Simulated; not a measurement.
TlGeCl₃ (R3m) from a database structure, relaxed with r2SCAN+rVV10, was run under altered settings. All numbers are computed, without spin polarisation but where a row says otherwise.

```
Tl Ge Cl
1.0
     3.96499   -3.59348   -0.22131
     3.96499    3.59348   -0.22131
    -0.41566    0.00000    5.33856
Tl Ge Cl
1 1 3
Direct
  0.92747 0.92747 0.08261
  0.48341 0.48341 0.52726
  0.03639 0.52125 0.48993
  0.52118 0.52118 0.97439
  0.52125 0.03639 0.48993
```

The base run's other keys:
```yaml
kpoints:
  mp_grid: { grid: [4, 4, 4] }
hamiltonian:
  xc: r2scan
scf:
  occupations: { method: fixed }
  n_extra_bands: 5
```

It takes 7 iterations with 3853 plane waves at 500 eV and 24 k points, and leaves a mean stress of +0.69 GPa. The gap over this mesh is 1.811 eV. It ran on 4 threads of Arm Neoverse N1 (shared host).

Outcomes, with energy and stress as changes against the base:
```tsv
setting	outcome	ΔF (meV/atom)	Δ mean stress (GPa)	gap on the mesh (eV)	iterations	wall time
scf.occupations: cold 0.05	converged	0.0	0.00	1.811	7	12 s
scf.occupations: gaussian 0.2	converged	0.0	0.00	1.811	7	12 s
scf.occupations: methfessel_paxton 0.001	converged	0.0	0.00	1.811	7	12 s
scf.mixing.ndim: 2	converged	0.0	0.00	1.811	9	13 s
scf.occupations: gaussian 0.001	converged	0.0	0.00	1.811	7	12 s
basis.ecutwfc: 300	converged, warned	+46	+0.05	1.814	7	6 s
scf.occupations: cold 0.001	converged	0.0	0.00	1.811	7	12 s
scf.eigensolver.kind: dense	refused	–	–	–	–	0.45 s
scf.occupations: cold 0.2	converged	0.0	0.00	1.811	7	12 s
scf.mixing.beta: 0.05	converged	0.0	0.00	1.811	8	12 s
scf.occupations: gaussian 0.05	converged	0.0	0.00	1.811	7	12 s
basis.ecutrho_ratio: 2	converged, warned	-1.2	+0.04	1.811	7	9.9 s
```
A dash marks a value that wasn't obtained or can't be compared. Stress is positive in compression. The base took 11 s.

- basis.ecutwfc: 300. 1809 plane waves in place of 3853. The free energy moves by +46 meV an atom, the mean stress by +0.05 GPa and the gap on the mesh by +0.003 eV (to 1.814). The basis is too small: these are errors of the cutoff. Warned: cutoff below recommended.
- scf.eigensolver.kind: dense. The input is refused before any iteration. Error: memory limit exceeded: the `scf loop` phase needs 10.62 GiB against the run's memory maximum of 4.50 GiB; largest carriers: dense eigenproblem matrices 5.29 GiB, dense eigenproblem work in flight 4.54 GiB, unmodelled-tail allowance 0.36 GiB, projector tables 0.15 GiB, ion tables 0.12 GiB […]
- basis.ecutrho_ratio: 2. The free energy moves by -1.2 meV an atom, the mean stress by +0.04 GPa and the gap on the mesh by 0.000 eV (to 1.811). A density grid this coarse aliases the density, so the change is an error. Warned: cutoff below recommended.

Within 1 meV an atom, 0.1 GPa and 0.005 eV of the base stay: scf.occupations: cold 0.05; scf.occupations: gaussian 0.2; scf.occupations: methfessel_paxton 0.001; scf.mixing.ndim: 2; scf.occupations: gaussian 0.001; scf.occupations: cold 0.001; scf.occupations: cold 0.2; scf.mixing.beta: 0.05; scf.occupations: gaussian 0.05.

Spin-orbit coupling is left out; in compounds of Pb, Bi, Tl or Hg it can lower a gap by up to about 1 eV, split its edges or invert the bands.
